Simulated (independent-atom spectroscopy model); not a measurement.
Model calculation of the refractive index n = 1 − δ + i β from Henke atomic scattering factors, independent atoms; the tables cover 30 eV to 30 keV.

The intended calculation: ErB₂Ir₃, density 16.164 g/cm³, photon energy 17479.3 eV.

Question: This was typed. What does the program do?

```yaml
formula: ErB2Ir3
density: -16.164   # g/cm3
photon_energy: 17479.3   # eV
```

Answer: It refuses the input: density must be positive. The density has a minus sign. The sound input gives δ = 8.752e-06 and β = 8.308e-07.
